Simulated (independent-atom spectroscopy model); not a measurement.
Simulated microprobe data: single-scattering Monte Carlo (8000 tracks, Dirac elastic cross sections, Joy-Luo stopping), k-ratios against notional pure-element standards, absorption on the way out, no fluorescence or Coster-Kronig feeding. H to Be give no line.

**Question.** At 5 keV and take-off angle 40° a compound of density 10.569 g/cm³ gives the k-ratios Nb Lα 0.481, Rh Lα 0.509. It holds only these elements. What is its simplest formula?

**Answer.** The composition follows by iterating the matrix correction: NbRh, with mass fractions Nb 47.4 %, Rh 52.6 %. The matrix corrections, mass fraction over k-ratio, are Nb 0.99, Rh 1.03; the escaping fractions of the generated X-rays are Nb 0.97, Rh 0.96.

Run: 0.17 s of CPU time on 1 thread of Intel(R) Xeon(R) Processor @ 2.60GHz (shared host), peak memory 0.87 GiB. The time includes the standards where they had not yet been cached.
